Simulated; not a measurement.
Given:

MoS2:
```
CELL_PARAMETERS angstrom
      3.14944     0.00000     0.00000
     -1.57472     2.72749     0.00000
      0.00000     0.00000    12.08864
ATOMIC_POSITIONS crystal
  Mo 0.66667 0.33333 0.25000
  Mo 0.33333 0.66667 0.75000
  S  0.33333 0.66667 0.37952
  S  0.66667 0.33333 0.62048
  S  0.66667 0.33333 0.87952
  S  0.33333 0.66667 0.12048
```

This is the PBE+D3(BJ)-relaxed structure.

**Question.** All from the unnamed program at the PBE+D3(BJ) level (PAW), unless another level is named. Predict the static dielectric constant ε0 (ions relaxed, cell fixed).

**Answer.** 15.7 (xx = yy), 7.22 (zz).

**Question.** Give the Bader charges.

**Answer.** Mo +1.22, S -0.61 e.

**Question.** Give the electronic dielectric constant ε∞ (DFPT).

**Answer.** 15.6 (xx = yy), 7.15 (zz).

Space group P6_3/mmc. Symmetry was held in the PBE+D3(BJ) relaxation; phonons on a q-mesh show no instability. The run is not spin-polarised. Spin–orbit coupling is left out wherever it is not named.

Potentials: the later of the program's two PAW sets.
